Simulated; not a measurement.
**In started on a Si site next to a N vacancy in β-Si3N4, 41 atoms, charge −1**

Theory: DFT, PBEsol, PAW, plane waves.

Command:

```sh
dft run in.yaml --threads 2 --pin off --max-ram 20900MiB --runs-dir r --events-out ev --progress --plain --backend cuda --devices 0, --max-vram 18GiB
```

The input less its lattice and atoms (starting moments on atoms near the defect: 1 μB in all):

```yaml
crystal:
  symmetry: { detect: false }
kpoints:
  mp_grid: { grid: [1, 1, 1], shift: [0.25, 0.25, 0.25] }
hamiltonian:
  xc: pbesol
total_charge: -1
magnetization:
  spin_polarized: true
scf:
  occupations: { method: fermi_dirac, width: 0.01 }
relax:
  f_tol: 0.03
  max_steps: 80
  escape_saddle: false
  adjacent_minimum: "off"
output:
  forces: true
  eigenvalues: true
  populations: true
  charged_corrections: { epsilon: 8 }
```

Start:

```
Si In N
1.0
     7.62472    0.00000    0.00000
    -3.81236    6.60320    0.00000
     0.00000    0.00000    8.73130
Si In N
17 1 23
Direct
  0.17716 0.77066 0.08385
  0.17121 0.76135 0.42226
  0.17135 0.76632 0.75126
  0.23155 0.40371 0.08243
  0.22826 0.40174 0.75127
  0.59074 0.82534 0.08209
  0.59537 0.82289 0.41435
  0.59091 0.82441 0.74882
  0.82493 0.23301 0.24910
  0.82340 0.22687 0.58424
  0.82212 0.22823 0.91605
  0.77346 0.59757 0.24860
  0.76950 0.59361 0.58482
  0.76714 0.59590 0.91671
  0.40582 0.17199 0.25337
  0.41006 0.17721 0.57803
  0.40538 0.16888 0.91919
  0.23581 0.40608 0.42026
  0.33445 0.66848 0.08617
  0.33462 0.66963 0.75155
  0.67081 0.33772 0.25046
  0.66704 0.33374 0.58643
  0.66210 0.33039 0.91451
  0.32796 0.02472 0.08237
  0.32742 0.02763 0.41721
  0.33251 0.02986 0.74839
  0.96820 0.29763 0.08319
  0.97107 0.30257 0.41898
  0.97007 0.30558 0.74542
  0.70047 0.67373 0.07875
  0.70293 0.67574 0.41321
  0.69572 0.66827 0.74771
  0.67402 0.97120 0.25133
  0.66435 0.96437 0.57983
  0.66432 0.96561 0.91489
  0.02773 0.69851 0.25012
  0.03301 0.70316 0.58130
  0.03138 0.70259 0.91715
  0.30279 0.33086 0.25350
  0.30180 0.32729 0.58259
  0.30073 0.32673 0.91220
```

Steps:

| step | energy less the first (eV) | largest force component (eV/Å) |
| --- | --- | --- |
| start | 0.000 | 12.405 |
| 1 | -4.777 | 4.629 |
| 2 | -6.031 | 1.320 |
| 3 | -6.234 | 1.005 |
| 4 | -6.375 | 0.341 |
| 5 | -6.390 | 0.157 |
| 6 | -6.392 | 0.043 |
| 7 | -6.393 | 0.014 |

A structure on the way, about -6.37 eV from the start:

```xyz
41
Lattice="7.6247 0.0000 0.0000 -3.8124 6.6032 0.0000 0.0000 0.0000 8.7313" Properties=species:S:1:pos:R:3 pbc="T T T"
Si   -1.5972    5.0490    0.7165
Si   -1.6875    5.0781    3.6372
Si   -1.5976    5.0474    6.5559
Si    0.2187    2.6193    0.7158
Si    0.2185    2.6169    6.5567
Si    1.3611    5.4228    0.7257
Si    1.5027    5.4701    3.6344
Si    1.3573    5.4221    6.5477
Si    5.4080    1.5231    2.1953
Si    5.4083    1.5201    5.0744
Si    5.3917    1.5151    8.0012
Si    3.5980    3.8853    2.1536
Si    3.5941    3.8840    5.1227
Si    3.5812    3.9041    8.0033
Si    2.4285    1.1441    2.1628
Si    2.4296    1.1437    5.1104
Si    2.4309    1.1272    8.0010
In    0.2263    3.2711    3.6354
N    -0.0097    4.3555    0.7626
N    -0.0111    4.3525    6.5096
N     3.8084    2.1838    2.1487
N     3.8098    2.1837    5.1241
N     3.7980    2.1913    8.0027
N     2.4501    0.1616    0.7094
N     2.4113    0.1984    3.6350
N     2.4516    0.1602    6.5621
N     6.2334    1.9635    0.7159
N     6.1572    1.9456    3.6353
N     6.2336    1.9594    6.5533
N     2.7747    4.4191    0.7132
N     2.9432    4.4981    3.6371
N     2.7712    4.4170    6.5620
N     1.4134    6.3894    2.1514
N     1.4115    6.3871    5.1194
N     1.3769    6.3747    8.0018
N    -2.4822    4.6497    2.1352
N    -2.4879    4.6558    5.1352
N    -2.4435    4.5938    8.0010
N     1.0963    2.1544    2.0492
N     1.0970    2.1560    5.2211
N     1.0123    2.1284    8.0020
```

End:

```
Si In N
1.0
     7.62472    0.00000    0.00000
    -3.81236    6.60320    0.00000
     0.00000    0.00000    8.73130
Si In N
17 1 23
Direct
  0.17245 0.76477 0.08218
  0.16090 0.76838 0.41645
  0.17250 0.76465 0.75075
  0.22778 0.39691 0.08227
  0.22769 0.39676 0.75055
  0.58966 0.82118 0.08291
  0.61460 0.83154 0.41636
  0.58939 0.82109 0.75006
  0.82549 0.23098 0.25147
  0.82537 0.23074 0.58134
  0.82283 0.22963 0.91640
  0.76422 0.58685 0.24669
  0.76418 0.58683 0.58625
  0.76534 0.59063 0.91644
  0.40415 0.17366 0.24787
  0.40427 0.17364 0.58506
  0.40412 0.17090 0.91646
  0.27590 0.49723 0.41647
  0.32880 0.66038 0.08727
  0.32861 0.66009 0.74522
  0.66448 0.32935 0.24627
  0.66456 0.32933 0.58668
  0.66418 0.33121 0.91650
  0.33280 0.02470 0.08166
  0.32993 0.02876 0.41643
  0.33307 0.02460 0.75130
  0.96705 0.29841 0.08210
  0.95466 0.29216 0.41646
  0.96693 0.29806 0.75072
  0.69761 0.66803 0.08140
  0.72113 0.67621 0.41649
  0.69716 0.66777 0.75159
  0.67175 0.96767 0.24596
  0.67140 0.96747 0.58688
  0.66429 0.96564 0.91647
  0.02498 0.70347 0.24458
  0.02498 0.70361 0.58834
  0.02726 0.69619 0.91642
  0.30962 0.32999 0.23615
  0.30977 0.33002 0.59674
  0.29379 0.32230 0.91640
```

The calculation finished and met its thresholds.

Time: 36 s of wall time on one NVIDIA H100 with 2 processor threads, on a host shared with other runs; peak host memory 1.4 GiB.

(1) How much energy did the relaxation gain, and which atom moved most?

The moment started at 1 μB and ended at 1.0 μB; no other spin state is shown. The one k point has no symmetry partners, which can distort the end along one axis.

Results:

(1) 6.39 eV in 7 steps, from a start with small random displacements; atom 18 (In) moved 0.60 Å, the median atom 0.05 Å (drift of the whole cell removed).
